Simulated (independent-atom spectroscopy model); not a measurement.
**X-ray reflectivity of SiO₂ / Si**

Model calculation of the specular X-ray reflectivity by Parratt recursion with Névot-Croce roughness and Henke factors; no beam divergence or background; θ is the grazing angle of incidence, not 2θ. Photon energy 8047.8 eV; layers from the top.

| layer | density (g/cm³) | thickness (nm) | roughness of its top (nm) |
| --- | --- | --- | --- |
| SiO₂ | 1.88 | 5.15 | 0.49 |
| Si | 2.33 | substrate | 0.54 |

```tsv
θ (°)	log₁₀ R
0.1	-0.01
0.15	-0.01
0.2	-0.03
0.25	-0.95
0.3	-1.63
0.35	-2.13
0.4	-2.52
0.45	-2.83
0.5	-3.04
0.55	-3.17
0.6	-3.25
0.65	-3.32
0.7	-3.39
0.75	-3.46
0.8	-3.55
0.85	-3.66
0.9	-3.77
0.95	-3.90
1	-4.05
1.05	-4.21
1.1	-4.38
1.15	-4.56
1.2	-4.74
1.25	-4.90
1.3	-5.02
1.35	-5.10
1.4	-5.14
1.45	-5.16
1.5	-5.18
1.55	-5.20
1.6	-5.24
1.65	-5.29
1.7	-5.36
1.75	-5.44
1.8	-5.55
1.85	-5.66
1.9	-5.80
1.95	-5.94
2	-6.09
2.05	-6.24
```

The reflectivity stays below one half from 0.25° on. Away from its ends the grid shows no minima deeper than 0.02 in log₁₀ R, and log₁₀ R is -6.2 at 2.05°.
